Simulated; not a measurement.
Geometry optimisation: input, command and trajectory.

```yaml
crystal:
  lattice:
    - [5.4886623904, 0.0, 0.0]
    - [0.0, 5.4886623904, 0.0]
    - [0.0, 0.0, 5.4886623904]
  atoms:
    - { symbol: Rb, position: [0.0, 0.0, 0.0] }
    - { symbol: Sn, position: [0.5, 0.0, 0.0] }
    - { symbol: Sn, position: [0.0, 0.5, 0.0] }
    - { symbol: Sn, position: [0.0, 0.0, 0.5] }
basis:
  ecutwfc: 420
kpoints:
  mp_grid: { grid: [4, 4, 4] }
hamiltonian:
  xc: pbe
scf:
  occupations: { method: gaussian, width: 0.1 }
  lower_state_search: "off"
output:
  forces: true
  stress: true
  eigenvalues: true
relax:
  adjacent_minimum: "off"
  f_tol: 0.04
  max_steps: 70
  cell: { stress_tol: 0.4 }
```

```bash
dft run input.yaml --threads 1 --pin off --max-ram 2560MiB --backend cpu --events-out ev --progress --plain --runs-dir out
```

The calculation used an electronic-structure code, DFT PBE, scalar-relativistic, plane waves, PAW.

Of 6 frames 6 are shown, positions in Å and forces in eV/Å; the SCF threshold varies from step to step. Steps run on the plane waves of an earlier cell, with a Pulay correction in the pressure. The basis is chosen afresh for the last frame, the zero of the energies, and at times for earlier ones too; energy and pressure step there, also at an unchanged geometry. Here that happened at step 6 (-13 meV/atom, 0.4 GPa); the frames before carry an error of that size.

```xyz
4
Lattice="5.4887 0.0000 0.0000 0.0000 5.4887 0.0000 0.0000 0.0000 5.4887" Properties=species:S:1:pos:R:3:forces:R:3 pbc="T T T" step=1 free_energy_over_end_meV_per_atom=446.60 pressure_GPa=8.33
Rb    0.0000    0.0000    0.0000    0.0000    0.0000    0.0000
Sn    2.7443    0.0000    0.0000    0.0000    0.0000    0.0000
Sn    0.0000    2.7443    0.0000    0.0000    0.0000    0.0000
Sn    0.0000    0.0000    2.7443    0.0000    0.0000    0.0000
4
Lattice="5.7562 0.0000 0.0000 0.0000 5.7562 0.0000 0.0000 0.0000 5.7562" Properties=species:S:1:pos:R:3:forces:R:3 pbc="T T T" step=2 free_energy_over_end_meV_per_atom=207.58 pressure_GPa=4.26
Rb    0.0000    0.0000    0.0000    0.0000    0.0000    0.0000
Sn    2.8781    0.0000    0.0000    0.0000    0.0000    0.0000
Sn    0.0000    2.8781    0.0000    0.0000    0.0000    0.0000
Sn    0.0000    0.0000    2.8781    0.0000    0.0000    0.0000
4
Lattice="6.0229 0.0000 0.0000 0.0000 6.0229 0.0000 0.0000 0.0000 6.0229" Properties=species:S:1:pos:R:3:forces:R:3 pbc="T T T" step=3 free_energy_over_end_meV_per_atom=76.53 pressure_GPa=2.08
Rb    0.0000    0.0000    0.0000    0.0000    0.0000    0.0000
Sn    3.0114    0.0000    0.0000    0.0000    0.0000    0.0000
Sn    0.0000    3.0114    0.0000    0.0000    0.0000    0.0000
Sn    0.0000    0.0000    3.0114    0.0000    0.0000    0.0000
4
Lattice="6.2904 0.0000 0.0000 0.0000 6.2904 0.0000 0.0000 0.0000 6.2904" Properties=species:S:1:pos:R:3:forces:R:3 pbc="T T T" step=4 free_energy_over_end_meV_per_atom=16.79 pressure_GPa=0.49
Rb    0.0000    0.0000    0.0000    0.0000    0.0000    0.0000
Sn    3.1452    0.0000    0.0000    0.0000    0.0000    0.0000
Sn    0.0000    3.1452    0.0000    0.0000    0.0000    0.0000
Sn    0.0000    0.0000    3.1452    0.0000    0.0000    0.0000
4
Lattice="6.3818 0.0000 0.0000 0.0000 6.3818 0.0000 0.0000 0.0000 6.3818" Properties=species:S:1:pos:R:3:forces:R:3 pbc="T T T" step=5 free_energy_over_end_meV_per_atom=13.34 pressure_GPa=-0.06
Rb    0.0000    0.0000    0.0000    0.0000    0.0000    0.0000
Sn    3.1909    0.0000    0.0000    0.0000    0.0000    0.0000
Sn    0.0000    3.1909    0.0000    0.0000    0.0000    0.0000
Sn    0.0000    0.0000    3.1909    0.0000    0.0000    0.0000
4
Lattice="6.3818 0.0000 0.0000 0.0000 6.3818 0.0000 0.0000 0.0000 6.3818" Properties=species:S:1:pos:R:3:forces:R:3 pbc="T T T" step=6 free_energy_over_end_meV_per_atom=0.00 pressure_GPa=0.37
Rb    0.0000    0.0000    0.0000    0.0000    0.0000    0.0000
Sn    3.1909    0.0000    0.0000    0.0000    0.0000    0.0000
Sn    0.0000    3.1909    0.0000    0.0000    0.0000    0.0000
Sn    0.0000    0.0000    3.1909    0.0000    0.0000    0.0000
```

The start puts this composition into another compound's structure type, which needn't suit it. The cell swells from 41.3 to 65.0 Å³ an atom, so the end can be far from any stable crystal. At the end the space group is Pm-3m (tolerance 0.05 Å).

The run took 23 s on 1 thread of Intel(R) Xeon(R) Platinum 8488C (Sapphire Rapids), with other jobs on the host, peak memory 0.51 GiB.

The k mesh is coarse.